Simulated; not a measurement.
## Formation energy of FrCl (rocksalt structure)

Method: PBE, scalar-relativistic; no spin polarisation; PAW, 600 eV, Γ-centred 6×6×6 mesh, 0.05 eV Gaussian smearing. The datasets are the program's generated set soft_2.

The cell came from substitution into a structure type; whether the compound takes it is for experiment to say.

Symmetry: Fm-3m, No. 225, cubic system. Conventional cell: a = 7.229 Å, b = 7.229 Å, c = 7.229 Å, α = 90.00°, β = 90.00°, γ = 90.00°. Fr (site symmetry m-3m) has 6 Cl at 3.61 Å as nearest neighbours. Cl (site symmetry m-3m) is surrounded by 6 Fr at 3.61 Å. (Shells end 15 % past the nearest neighbour.)

The elements were computed in their standard states (gases as isolated molecules) with the same datasets, cutoff and functional (metals past bismuth relaxed, though not below 94.5 % of their measured volumes, the rest of the way estimated from pressure and bulk modulus). The standard states of At and Fr have never been measured, so computed structures stand in. Absolute energies hang on the potentials; compare differences alone.

Energy of the relaxed cell (2 atoms, smearing extrapolated to zero): -15797.461 eV. Elements, in eV/atom: Fr -14714.150, Cl -1079.444.

Q: What is the formation energy?

A: [-15797.461 − (1 × -14714.150 + 1 × -1079.444)] / 2 = -1.93 eV/atom, or -187 kJ per mole of atoms.

The value is for 0 K, without zero-point energy and without any correction for the binding of gas molecules. Uncorrected semilocal values for oxides, chalcogenides and halides often miss by tenths of an eV an atom. A negative value shows stability against the elements alone, not against other compounds or structures.

Bader charges against formal ones: Fr +0.86 (+1), Cl −0.86 (−1). The cations give up 86 % of the formal charge; Bader charges stay under formal ones because the anions' density reaches into the cations' basins, though a share this high marks a strongly ionic bond.

Formal charges Fr⁺, Cl⁻ balance and leave closed shells on every ion, so a band insulator is expected, and the gap is 4.22 eV.

Kohn–Sham gaps of semilocal functionals lie under measured ones, often by a third or more. No spin–orbit coupling, a notable omission for heavy elements.

Timing: 8 of the runs behind this (PBE single point; inputs of 2 atoms) took 1.5 to 9.6 s of wall time each (median 1.6 s), on 2 threads of Arm Neoverse V2. Launch command: `dft run input.yaml --threads 2 --pin off --max-ram 3072MiB --backend cpu --events-out ev --progress --plain --runs-dir out`. The hosts were shared, so the times are rough. The program was a development build.
